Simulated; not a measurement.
BaAlSiH:
```cif
data_HAlBaSi
_chemical_formula_sum 'Ba1 Al1 Si1 H1'
_space_group_name_H-M_alt 'P3m1'
_space_group_IT_number 156
_space_group_name_Hall 'P 3 -2"'
_cell_length_a 4.32991
_cell_length_b 4.32991
_cell_length_c 5.21532
_cell_angle_alpha 90.000
_cell_angle_beta 90.000
_cell_angle_gamma 120.000
loop_
_atom_site_label
_atom_site_type_symbol
_atom_site_symmetry_multiplicity
_atom_site_Wyckoff_symbol
_atom_site_fract_x
_atom_site_fract_y
_atom_site_fract_z
_atom_site_occupancy
Ba1 Ba 1 a 0.00000 0.00000 0.00229 1
Al1 Al 1 c 0.66667 0.33333 0.46524 1
Si1 Si 1 b 0.33333 0.66667 0.54438 1
H1 H 1 c 0.66667 0.33333 0.13100 1
```

Relaxed at zero pressure with plane-wave PAW PBE.

Question: The volume is lowered by 6 % and shape and atoms relax at that volume. What pressure results, and how do the axes share the change?

Answer: 3.2 GPa; a -1.3 %, b -1.3 %, c -3.6 %; the energy rises by 12 meV/atom.

Question: Give the new structure.

Answer: 
Space group P3m1 (No. 156); a = 4.275 Å, b = 4.275 Å, c = 5.030 Å, α = 90.00°, β = 90.00°, γ = 120.00°

```csv
atom,site,symmetry,x,y,z
Ba,1a,3m.,0.0000,0.0000,0.0047
Al,1c,3m.,0.6667,0.3333,0.4691
Si,1b,3m.,0.3333,0.6667,0.5446
H,1c,3m.,0.6667,0.3333,0.1245
```

The phase is kept; no other phase was compared at this pressure.

The workflow started from a Materials Project entry (that database holds measured and hypothetical structures alike); the Crystallography Open Database copy checked does not list it. Its standing as an ambient phase is unchecked. The PBE relaxation kept the symmetry of its start; its stability against distortions is not shown here. Spin–orbit coupling is left out wherever it is not named.

Potentials: the later of the program's two PAW sets.
